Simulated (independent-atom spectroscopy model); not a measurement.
**TbNi₅: neutron scattering length density**

Material: TbNi₅, density 9.131 g/cm³ (from a cell in the Crystallography Open Database). Calculated from tabulated bound coherent scattering lengths (real part) and cross sections, with absorption scaled as 1/v; nuclear scattering only.

Wavelength 4 Å.

* Scattering length density: 7.15 × 10⁻⁶ Å⁻²
* Critical q: 0.0190 Å⁻¹
* Absorption coefficient: 1.24 cm⁻¹
* Incoherent coefficient: 0.316 cm⁻¹
* N × coherent cross section (no crystal structure): 0.891 cm⁻¹
* 1/e length, absorption and incoherent: 6.43 mm
* X-ray scattering length density at Cu Kα (rₑNΣf₁, Henke): 62.0 × 10⁻⁶ Å⁻²
